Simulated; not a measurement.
Data:

OsN2:
```cif
data_N2Os
_chemical_formula_sum 'Os1 N2'
_space_group_name_H-M_alt 'P 1'
_space_group_IT_number 1
_cell_length_a 2.78754
_cell_length_b 2.78754
_cell_length_c 4.91715
_cell_angle_alpha 90.000
_cell_angle_beta 90.000
_cell_angle_gamma 120.000
loop_
_space_group_symop_operation_xyz
  'x, y, z'
loop_
_atom_site_label
_atom_site_type_symbol
_atom_site_fract_x
_atom_site_fract_y
_atom_site_fract_z
_atom_site_occupancy
Os1 Os 0.00000 0.00000 0.00000 1
N1 N 0.00000 0.00000 0.38348 1
N2 N 0.00000 0.00000 0.61652 1
```

This is the PBEsol-relaxed structure.

**Question.** All from DFT-PBEsol with PAW potentials, unless another level is named. Estimate the electronic character.

**Answer.** metallic (no gap).

**Question.** Next, the formation energy from the elements (no fitted shifts)?

**Answer.** 0.21 eV/atom.

**Question.** Give the density of states at the Fermi level.

**Answer.** 0.34 states/eV per atom (mean over ±0.08 eV).

**Question.** Next, the gap with spin–orbit coupling?

**Answer.** none (metallic).

Space group P6/mmm. The first step of the workflow began from a Materials Project structure, measured or hypothetical; the Crystallography Open Database copy checked does not list it. Its standing as an ambient phase is unchecked. Symmetry was held in the PBEsol relaxation; its stability against distortions is not shown here. The run is not spin-polarised. Its formation energy is positive at this level, so the cell may be metastable or incomplete. The references are the lowest solids computed at this level, not always the standard phases (solids in place of the gases). Spin–orbit coupling is left out wherever it is not named.

Potentials: the later of the program's two PAW sets.
